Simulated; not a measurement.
Formation energies at 0 K from plane-wave PAW PBE, against the elements in the same set-up, with no fitted corrections:

```
phase                                           ΔH_f (eV/atom)
----------------------------------------------  --------------
ScAl3, Cu3Au type                                       -0.453
ScAl, CsCl type                                         -0.448
ScAl2, cubic Laves (MgCu2 type)                         -0.483
Sc2Al, P6_3/mmc (Sc on 2a, Sc on 2d, Al on 2c)          -0.349
```

Q: Is Sc2Al, P6_3/mmc (Sc on 2a, Sc on 2d, Al on 2c) stable against these phases and the elements?

A: The lowest competing mixture is 0.67 ScAl + 0.33 Sc (fractions of atoms) at -0.299 eV/atom, so it lies 50 meV/atom below it and is stable within this set. The full set behind this holds at least three quarters of the ordered compounds of these elements in the selection from the Crystallography Open Database that was checked; others could change the result.

Standing as an ambient phase not checked: Sc2Al, P6_3/mmc (Sc on 2a, Sc on 2d, Al on 2c); ScAl, CsCl type; ScAl2, cubic Laves (MgCu2 type). All cells were relaxed under the symmetry of their starts (and spin orders); stability against distortions was not tested throughout. Rows with no word on spin ran without spin polarisation.

Potentials: the later of the program's two PAW sets.

Formation energies count from the lowest solids of the elements computed at the same level, not from gases.
